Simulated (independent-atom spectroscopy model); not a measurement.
**Photoelectron survey of B₄C**

Material: B₄C, density 2.52 g/cm³ (nominal value). Peak areas are calculated for a homogeneous solid (computed cross sections, dipole angular factors, TPP-2M paths, tabulated binding energies of the elements, no chemical shifts). The TPP-2M gap parameter is 2.1 eV. Listed are full shells bound by more than 14 eV, with kinetic energy above 150 eV and area above 1 % of the strongest (a doublet is listed only if both partners pass the cuts on binding and kinetic energy, and then whole if its stronger partner passes 1 %); Auger lines and the 2s levels of N, O and F are left out, and shallow levels are bands in real solids.

Conditions: photon energy 1486.7 eV, 54.7° between source and analyser.

Peaks as binding energy (eV) (assignment, relative intensity): 18.0 (C 2s, 2.6), 188.0 (B 1s, 100.0), 284.2 (C 1s, 48.4).

Question: How do the shares of the listed intensity compare with the atomic fractions?

Answer: B: 66.2 % of the intensity, 80.0 % of the atoms; C: 33.8 % of the intensity, 20.0 % of the atoms. Subshell cross sections and mean free paths differ from peak to peak.
